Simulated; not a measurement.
## ThIn3 (TiAl3-type structure)

Method: PBEsol, scalar-relativistic; no spin polarisation; PAW, 420 eV, Γ-centred 10×10×10 mesh, 0.05 eV Gaussian smearing; PAW files: the program's generated set soft_2.

```
CELL_PARAMETERS angstrom
-2.26156 2.26156 5.07001
2.26156 -2.26156 5.07001
2.26156 2.26156 -5.07001
ATOMIC_POSITIONS crystal
Th 0.00000 0.00000 0.00000
In 0.50000 0.50000 0.00000
In 0.75000 0.25000 0.50000
In 0.25000 0.75000 0.50000
```

This is a trial structure; measured cells of the compound in the Crystallography Open Database are in space group Pm-3m.

Cell and atoms are those of this level's equilibrium.

The cell has space group I4/mmm (read at 0.01 Å). In it the stress is -0.08, -0.08, -0.08, 0.00, 0.00, 0.00 GPa and the largest force component 0.000 eV/Å. Each change below starts from this cell, without further relaxation. Stress is in GPa, positive in compression, in the order xx, yy, zz, yz, xz, xy; energies are counted from the cell above and are free energies with the smearing's entropy, which match forces and stress in a metal.

Problem. What happens when atom 2 (In) is moved by 0.05 Å along z?

Solution. The energy changes by 0.5 meV per cell, and the force on it along the shift is -0.0217 eV/Å (−F/u = 0.43 eV/Å²). Stress: -0.08, -0.08, -0.06, 0.00, 0.00, 0.00.
| atom | Fx (eV/Å) | Fy | Fz |
| --- | --- | --- | --- |
| Th1 | 0.000 | 0.000 | -0.089 |
| In2 | 0.000 | 0.000 | -0.022 |
| In3 | 0.000 | 0.000 | 0.055 |
| In4 | 0.000 | 0.000 | 0.055 |

Problem. What stress follows from an engineering strain of -1 % in zz, atoms carried along?

Solution. 0.44, 0.44, 0.96, 0.00, 0.00, 0.00 GPa; the energy changes by 2.9 meV per cell.
The change of the stress over the strain gives a clamped-atom stiffness of about 105 GPa for this component, a secant value that lies under the elastic constant in tension and over it in compression, by several per cent for each per cent of strain.
In a harmonic crystal the energy would rise by V(½Cε² − σ₀ε), with σ₀ the stress of the unstrained cell, = 2.8 meV, which matches.

Scalar-relativistic only: spin–orbit splittings of the heavy atoms' levels are missing.

Time and hardware: 3 timed runs behind this (PBEsol single point; inputs of 4 atoms) took 9.5 to 31 s of wall time each, on 4 threads (processor not recorded). The program was a development build.
